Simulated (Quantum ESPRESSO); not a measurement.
Field gradients of BiBrO from PBE PAW (JTH datasets; density from pw.x of a modified build of Quantum ESPRESSO, gradients reconstructed from it by a script). The input of pw.x:

```
&CONTROL
  calculation = 'scf'
  prefix = 'x'
  pseudo_dir = './pseudo'
  outdir = './out'
  tprnfor = .true.
/
&SYSTEM
  ibrav = 0
  nat = 6
  ntyp = 3
  ecutwfc = 45
  ecutrho = 180
  occupations = 'fixed'
  nbnd = 32
/
&ELECTRONS
  conv_thr = 1e-11
/
ATOMIC_SPECIES
Bi 208.980 Bi.GGA_PBE-JTH.UPF
Br 79.904 Br.GGA_PBE-JTH.UPF
O 15.999 O.GGA_PBE-JTH.UPF
CELL_PARAMETERS angstrom
    3.888551700000     0.000000000000     0.000000000000
    0.000000000000     3.888551700000     0.000000000000
    0.000000000000     0.000000000000     8.562206400000
ATOMIC_POSITIONS crystal
Bi     0.000000000000     0.500000000000     0.850378677600
Bi     0.500000000000     0.000000000000     0.149621322400
Br     0.500000000000     0.000000000000     0.663158619100
Br     0.000000000000     0.500000000000     0.336841380900
O      0.000000000000     0.000000000000     0.000000000000
O      0.500000000000     0.500000000000     0.000000000000
K_POINTS automatic
6 6 3 0 0 0
```
The cell was made here from a computed Materials Project entry: strained by +2 % along the unique axis and by -1 % across it, atoms relaxed (PBE without dispersion, pw.x of Quantum ESPRESSO, symmetry kept). The parent is BiBrO in P4/nmm; whether this form has been observed was not checked. Stability against distortions was not tested. The layers lie 2.8 Å apart; this gap hangs on dispersion, and neither it nor the stacking was checked against the measured crystal.

Vzz is the sum of three terms, each taken along its main axis: the smooth valence density, the ions (nucleus and frozen core) with the augmentation charges of all other spheres, and the all-electron minus smooth density in the atom's own sphere. The split hangs on the datasets.  Cores are frozen. Against all-electron runs on small test molecules, this scheme's |Vzz| missed by −5 % on Br, −2 to +6 % on O. Bi had no test against all-electron runs. Spin–orbit coupling is left out, a limit on Bi.

```csv
site,smooth valence density,ions and other spheres,own sphere,Vzz (a.u.)
"Bi (atoms 1, 2)",0.106,-0.107,(withheld),(withheld)
"Br (atoms 3, 4)",-0.083,0.071,(withheld),(withheld)
"O (atoms 5, 6)",0.220,-0.213,(withheld),(withheld)
```

### Question
Fill in the missing entries.

### Answer

- Bi (atoms 1, 2), own sphere: -1.047
- Bi (atoms 1, 2), Vzz (a.u.): -1.049
- Br (atoms 3, 4), own sphere: -0.448
- Br (atoms 3, 4), Vzz (a.u.): -0.459
- O (atoms 5, 6), own sphere: 0.028
- O (atoms 5, 6), Vzz (a.u.): 0.035
